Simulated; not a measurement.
# CdCo₃N under pressure

All numbers below come from DFT r2SCAN, scalar-relativistic, plane waves, PAW. Settings: 500 eV cutoff, 10×10×10 k-mesh, Gaussian smearing of 0.10 eV, collinear spin.

Starting point, cell and atoms relaxed:

```
Cd Co N
1.0
     3.81950    0.00000    0.00000
     0.00000    3.81950    0.00000
     0.00000    0.00000    3.81950
Cd Co N
1 3 1
Direct
  0.00000 0.00000 0.00000
  0.00000 0.50000 0.50000
  0.50000 0.00000 0.50000
  0.50000 0.50000 0.00000
  0.50000 0.50000 0.50000
```

Cell and atoms are relaxed at each pressure within the symmetry of the start, at zero temperature, so transitions that lower the symmetry aren't seen. The k-mesh given is that at zero pressure and may differ at others. a, b and c are the lengths of the cell vectors above.

With moments and this functional the run may sit in a state above the lowest one.

```
P (GPa) V (Å³/atom) V/V0  a (Å) b (Å) c (Å)
     -2        11.26  1.010  3.833  3.833  3.833
      0        11.14  1.000  3.820  3.820  3.820
      2        11.04  0.990  3.807  3.807  3.807
      5        10.88  0.977  3.790  3.790  3.790
     10        10.66  0.956  3.763  3.763  3.763
     20        10.28  0.922  3.718  3.718  3.718
     40         9.68  0.868  3.644  3.644  3.644
```

Question: What bulk modulus and pressure derivative fit these points?

Answer: A third-order Birch–Murnaghan fit gives B0 = 202 GPa and B0' = 4.8.

Time and hardware: 7 of the runs behind this (inputs of 5 atoms) took 3.3 to 4.9 min of wall time each (median 3.6 min), on one thread of Arm Neoverse V1. Of these: r2SCAN cell relaxation, 4.9 min. Launch command: `dft run input.yaml --threads 1 --pin off --max-ram 2560MiB --backend cpu --events-out ev --progress --plain --runs-dir out`. The hosts were shared with other jobs. The program was a development build.
